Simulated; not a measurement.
W structure problem

W: cubic, a = 5.7564 Å, b = 5.7564 Å, c = 5.7564 Å, α = 90.00°, β = 90.00°, γ = 90.00°.

Problem. Give the spacings of the planes (2 3 -1) and (313) and the angle between them.

Solution. d(2 3 -1) = 1.538 Å, d(313) = 1.321 Å, angle between normals 68.4°; both lie in the zone [10 -9 -7].

Problem. Compute d for (130) and (320) and their interplanar angle.

Solution. d(130) = 1.820 Å, d(320) = 1.597 Å, angle between normals 37.9°; both lie in the zone [0 0 -1].

Problem. Compute d for (3 -1 -2) and (312) and their interplanar angle.

Solution. d(3 -1 -2) = 1.538 Å, d(312) = 1.538 Å, angle between normals 73.4°; both lie in the zone [0 -2 1].

Cell and atoms are relaxed ones (PBEsol, not spin-polarised, no dispersion term). This is a model phase: the elements were set into a structure type, and it need not exist. (spglib and pymatgen; tolerance 0.01 Å.)
